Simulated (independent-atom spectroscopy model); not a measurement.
Simulated ion backscattering from a thin film (Rutherford cross sections with L'Ecuyer screening, mean atomic weights, no energy loss or resonances); ideal resolution, and atoms about as light as the ion give no peak. Conditions: 1 MeV ⁴He ions, scattering angle 120°.

Problem. Which composition gives this spectrum?

```
energy (keV)  relative intensity
         815                12.5
         942               100.0
```

In this model the signal per atom, relative to the largest, is 0.125 for the peak at 815, 1.00 for the peak at 942.

A. NiHg
B. Ni₃Hg
C. NiHg₄
D. Ni₂Hg

Solution. A. Assignments: 815 Ni, 942 Hg. Intensity over signal per atom gives Ni 12.5/0.125 ≈ 100, Hg 100.0/1.00 ≈ 100, in the ratio 1 : 1.
